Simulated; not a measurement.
A starting guess for PbS:

```
CELL_PARAMETERS angstrom
      0.00000     2.88380     2.88380
      2.88380     0.00000     2.88380
      2.88380     2.88380     0.00000
ATOMIC_POSITIONS crystal
  S  0.00000 0.00000 0.00000
  Pb 0.50000 0.50000 0.50000
```

Q: What pressure does plane-wave PAW PBEsol find here?

A: 4.7 GPa.

Q: Cell and atoms are relaxed under the start's symmetry. What changes?

A: The volume grows by 7.0 % and the energy changes by -23 meV/atom; space group Fm-3m. Structure at the end of this first relaxation, on a coarse k-mesh:
```
CELL_PARAMETERS angstrom
      0.00000     2.94957     2.94957
      2.94957     0.00000     2.94957
      2.94957     2.94957     0.00000
ATOMIC_POSITIONS crystal
  S  0.00000 0.00000 0.00000
  Pb 0.50000 0.50000 0.50000
```

The PBEsol relaxation kept the symmetry of its start. Scalar-relativistic: spin–orbit coupling is off unless named, which matters more the heavier the elements.

Potentials: the later of the program's two PAW sets.
